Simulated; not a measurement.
Task: Name crystals whose computed values (the unnamed program at the PBE level (PAW)) fall in these windows: electron conductivity mass (mₑ) 0.44 to 0.59; B₀ by P(V) fit (GPa) 12 to 15.

Result: 

```
crystal                                    electron conductivity mass (mₑ)  B₀ by P(V) fit (GPa)
-----------------------------------------  -------------------------------  --------------------
KH, rock salt                                                         0.52                  13.7
NaHO, P2_1/m (Na on 2e, H on 2e, O on 2e)                             0.50                  12.9
NaHO, Cmcm (Na on 4c, H on 4c, O on 4c)                               0.50                  12.9
```
Others may fit too.

Standing as an ambient phase not checked: KH, rock salt; NaHO, P2_1/m (Na on 2e, H on 2e, O on 2e); NaHO, Cmcm (Na on 4c, H on 4c, O on 4c). All cells were relaxed under the symmetry of their starts (and spin orders); stability against distortions was not tested throughout.

Potentials: the later of the program's two PAW sets.
